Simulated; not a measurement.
Relaxed CaF$_{2}$ (fluorite):

```yaml
crystal:
  lattice:
    - [0.00000, 2.71023, 2.71023]
    - [2.71023, 0.00000, 2.71023]
    - [2.71023, 2.71023, 0.00000]
  atoms:
    - { symbol: Ca, position: [0.00000, 0.00000, 0.00000] }
    - { symbol: F, position: [0.75000, 0.75000, 0.75000] }
    - { symbol: F, position: [0.25000, 0.25000, 0.25000] }
```

The atoms are displaced by Q × the pattern below (from a DFPT mode at Γ, largest move 1; Q in Å), at fixed cell. It is one choice among 3 degenerate patterns.

```json
[
 {"atom": "Ca1", "x": "0.000", "y": "0.000", "z": "0.948"},
 {"atom": "F2", "x": "0.000", "y": "0.000", "z": "-1.000"},
 {"atom": "F3", "x": "0.000", "y": "0.000", "z": "-1.000"}
]
```

The numbers are results of PBEsol (plane waves to 420 eV, PAW, scalar-relativistic), not measurements. k mesh 9×9×9 (Γ-centred), Fermi-Dirac smearing 0.05 eV. Energies are smeared free energies. Compression counts positive. CaF2 was relaxed with its symmetry unable to fall. The relaxation of CaF2 began in Pca2_1 and ended in this group. The zero of ΔE is the undisplaced structure.

```csv
Q (Å),ΔE (eV/cell),P (GPa),−dE/dQ from forces (eV/Å)
-0.180,0.2823,5.24,3.213
-0.150,0.1944,3.66,2.644
-0.120,0.1235,2.36,2.088
-0.090,0.0690,1.33,1.547
-0.060,0.0305,0.60,1.021
-0.030,0.0076,0.15,0.507
0.000,0.0000,0.00,0.000
0.030,0.0076,0.15,-0.507
0.060,0.0305,0.60,-1.021
0.090,0.0690,1.33,-1.547
0.120,0.1235,2.36,-2.088
0.150,0.1944,3.66,-2.644
0.180,0.2823,5.24,-3.213
```

What the scan shows:

```
Property                                                                                                              Value
-----------------------------------------------------------  --------------------------------------------------------------
Energy at Q = 0.180 Å                                                                                        282.3 meV/cell
Space group of the distorted cell                                                        I4mm (No. 107), lowered from Fm-3m
Symmetry of the curve                                                                         even: the same for both signs
Shape of the curve                                           a single well with its minimum at or next to zero displacement
Harmonic wavenumber from the curvature (finite differences)                                                        249 cm⁻¹
Wavenumber by perturbation theory (DFPT, on another k mesh)                                                        249 cm⁻¹
```

The 13 points together took about 50 core-seconds (a rough figure).

(A displaced cell: forces are minus the slopes of the energy, force constants its curvatures, and phonons follow from these.)
